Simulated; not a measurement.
FeS₂ (marcasite type, space group Pnnm)

```xyz
6
Lattice="4.4388 0.0000 0.0000 0.0000 5.4094 0.0000 0.0000 0.0000 3.3897" Properties=species:S:1:pos:R:3 pbc="T T T"
Fe     0.0000     0.0000     0.0000
Fe     2.2194     2.7047     1.6948
S      0.9156     2.0295     0.0000
S      3.1351     0.6753     1.6948
S      1.3038     4.7342     1.6948
S      3.5232     3.3800     0.0000
```

Scan: atom 3 (S, nearest neighbour Fe at 2.226 Å; its periodic images, 3.4 Å or more away, move with it) is displaced towards the nearest neighbour, direction (-0.411, -0.912, 0.000) in Cartesian axes, by s. The other atoms stay.

The numbers are results of PBE (plane waves to 420 eV, PAW, scalar-relativistic), not measurements. k mesh 6×5×8 (Γ-centred), Fermi-Dirac smearing 0.05 eV. Energies are smeared free energies. Left out: 1 of 11 points, with atoms too close for the PAW data. FeS2 is run without spin polarisation. FeS2 was relaxed with its symmetry unable to fall. Relaxed FeS2 has the space group of a phase filed in the COD or a table of measured cells, and wasn't matched to it further. ΔE is measured from the undisplaced structure.

```csv
s (Å),ΔE (meV/cell)
-0.450,1432
-0.360,withheld
-0.270,535
-0.180,242
-0.090,62
0.000,0
0.090,67
0.180,281
0.270,679
0.360,1314
```

Question: Fit a polynomial form (powers 2, 3, 4) to the given rows and predict ΔE at s = -0.360.

Answer: Least squares on the 9 given rows: ΔE = (8003)·s² + (4141)·s³ + (4646)·s⁴, in meV/cell with s in Å; root-mean-square residual 5.5 meV/cell. At -0.360 the fit gives 922 meV/cell; the calculation gives 934 meV/cell, so the interpolation is off by -12 (-1.3 %). The quadratic term alone would give 1037 meV/cell.

(For displaced atoms, the force is minus the slope of the energy, and its curvature is a force constant, which sets phonon frequencies.)
